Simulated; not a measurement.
LaBi:
```
LaBi
1.0
    0.00000     3.33032     3.33032
    3.33032     0.00000     3.33032
    3.33032     3.33032     0.00000
La Bi
1 1
Direct
  0.50000   0.50000   0.50000
  0.00000   0.00000   0.00000
```

Relaxed with PBE. Special points in fractions of this cell's reciprocal vectors: Γ (0.000, 0.000, 0.000); X (0.500, 0.000, 0.500); U (0.625, 0.250, 0.625); K (0.375, 0.375, 0.750); L (0.500, 0.500, 0.500); W (0.500, 0.250, 0.750).

Question: List the band energies nearest the Fermi level at these points for DFT-PBE with spin–orbit coupling with PAW potentials.

Answer: In eV from the Fermi level; about four levels below and three above (degenerate sets whole), none deeper than 8.9 eV; points with the same levels are listed once.

```json
[
 {"k": "Γ", "below": "-1.29 -1.29", "above": "0.41 0.41 0.41 0.41"},
 {"k": "X", "below": "-0.38 -0.38 -0.02 -0.02", "above": "1.46 1.46 1.47 1.47"},
 {"k": "U", "below": "-1.64 -1.64 -1.04 -1.04", "above": "0.75 0.75 1.45 1.45"},
 {"k": "L", "below": "-2.11 -2.11 -1.45 -1.45", "above": "1.33 1.33 1.45 1.45"},
 {"k": "W", "below": "-1.44 -1.44 -1.43 -1.43", "above": "1.24 1.24 1.28 1.28"}
]
```

Space group Fm-3m (rock salt). The workflow started from a Materials Project entry (that database holds measured and hypothetical structures alike); the Crystallography Open Database files this formula in space group No. 225, but the cells were not matched. Whether it is the stable phase at ambient conditions was not checked. Symmetry was held in the PBE relaxation; phonons on a q-mesh show no instability.

Potentials: the later of the program's two PAW sets.
